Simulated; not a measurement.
Values for one crystal, relaxed and computed with PBEsol in a plane-wave PAW code; other levels are named.

| Property | Result |
|---|---|
| Volume per atom | 26.97 Å³ |
| Electronic character | metallic (no gap) |
| Hill bulk and shear moduli | 56.4 and 22.7 GPa |
| Formation energy from the elements (no fitted shifts) | -0.26 eV/atom |
| Mechanical stability | stable (all eigenvalues of C positive) |
| Gap with spin–orbit coupling | none (metallic) |
| Pressure derivative B′ | 4.9 |

Task: Pick the material that matches.
(A) CdTe, rock salt
(B) TaTe, CsCl type
(C) BP, rock salt
(D) SiC, rock salt

Result: A, CdTe, rock salt

Space group Fm-3m (rock salt). This is a known high-pressure phase of the composition, computed here at zero pressure and temperature. Symmetry was held in the PBEsol relaxation; its stability against distortions is not shown here. As this level gives no gap, shear constants depend on the k-mesh and smearing (Fermi–Dirac, 0.1 eV here). The references are the lowest solids computed at this level, not always the standard phases. Spin–orbit coupling is left out wherever it is not named.

Potentials: the earlier of the program's two PAW sets. The files were generated under PBE; for other functionals the program regenerates the frozen cores, and for LDA and PBEsol the local potential too.
